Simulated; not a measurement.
**How far is this MgCdO from the hull?**

Theory: DFT PBE, scalar-relativistic, plane waves, PAW. All cells share a 420 eV cutoff and Γ-centred k meshes spaced at most about 0.3 Å⁻¹ (about 0.25 or finer for metals, 2π included). No spin polarisation.

The zero of energy is the elements' standard structures at the same level (O₂ as a molecule); no fitted shifts are applied.

These are static total energies at zero pressure.

The competitors are the elements and 14 reference phases of this chemical system (from databases or known types, among them CdO, CdO2, Mg15Cd, Mg2Cd, Mg3Cd, Mg5Cd, Mg7Cd, MgCd), relaxed at the same level; other known phases may be missing.

The candidate was reached from: a relaxed cell, shaken at random and relaxed again.

```cif
data_structure
_symmetry_space_group_name_H-M 'Cmcm'
_symmetry_Int_Tables_number 63
_cell_length_a 2.8684
_cell_length_b 12.3866
_cell_length_c 5.6277
_cell_angle_alpha 90.000
_cell_angle_beta 90.000
_cell_angle_gamma 90.000
_cell_volume 199.95
loop_
_atom_site_label
_atom_site_type_symbol
_atom_site_symmetry_multiplicity
_atom_site_Wyckoff_symbol
_atom_site_fract_x
_atom_site_fract_y
_atom_site_fract_z
_atom_site_occupancy
Mg1 Mg 4 b 0.50000 0.00000 0.00000 1
Cd1 Cd 4 c 0.50000 0.73366 0.75000 1
O1 O 4 c 0.50000 0.51586 0.75000 1
```

**Question.** Is it stable, and against what?

**Answer.** Not stable. Its formation energy is -1.491 eV/atom. The lowest competing mixture at this composition is this:

| phase | space group | source | share of atoms | ΔE_f (eV/atom) |
| --- | --- | --- | --- | --- |
| Cd | - | element | 0.3333 | -0.0060 |
| MgO | Fm-3m (No. 225) | Materials Project | 0.6667 | -2.685 |

The lowest database cell of Cd (-0.0060) lies slightly below the reference, hence the non-zero entry.

The mixture lies at -1.792 eV/atom, and the candidate lies 0.30 eV/atom above it. The candidate matches no cell in the subsets of the Crystallography Open Database and the Materials Project at hand. A phase this far over the hull is unlikely to be made.
